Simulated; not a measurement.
HfSiO4:
Space group I4₁/amd, origin choice 1 (No. 141); a = 6.582 Å, b = 6.582 Å, c = 5.966 Å, α = 90.00°, β = 90.00°, γ = 90.00°

```json
[
 {"atom": "Hf", "site": "4a", "symmetry": "-4m2", "x": "0.0000", "y": "0.0000", "z": "0.0000"},
 {"atom": "Si", "site": "4b", "symmetry": "-4m2", "x": "0.0000", "y": "0.0000", "z": "0.5000"},
 {"atom": "O", "site": "16h", "symmetry": ".m.", "x": "0.3152", "y": "0.0000", "z": "0.0681"}
]
```
(The calculation used a cell of 12 atoms; values per cell refer to that cell.)

Relaxed at zero pressure with PBEsol in a plane-wave PAW code.

Task: The volume is lowered by 6 % and shape and atoms relax at that volume. What pressure results, and how do the axes share the change?

Result: 16.3 GPa; a -2.3 %, b -2.3 %, c -1.6 %; the energy rises by 31 meV/atom.

Task: The gap sampled on the k-mesh is 5.39 eV before. And after?

Result: 5.68 eV.

Task: Give the new structure.

Result: 
Space group I4₁/amd, origin choice 1 (No. 141); a = 6.432 Å, b = 6.432 Å, c = 5.873 Å, α = 90.00°, β = 90.00°, γ = 90.00°

| atom | site | symmetry | x | y | z |
|---|---|---|---|---|---|
| Hf | 4a | -4m2 | 0.0000 | 0.0000 | 0.0000 |
| Si | 4b | -4m2 | 0.0000 | 0.0000 | 0.5000 |
| O | 16h | .m. | 0.3133 | 0.0000 | 0.0687 |

The phase is kept; no other phase was compared at this pressure.

Space group I4_1/amd. The cell was relaxed with PBEsol under the symmetry of its start. No spin polarisation was allowed. Spin–orbit coupling is left out wherever it is not named.

Potentials: the later of the program's two PAW sets.
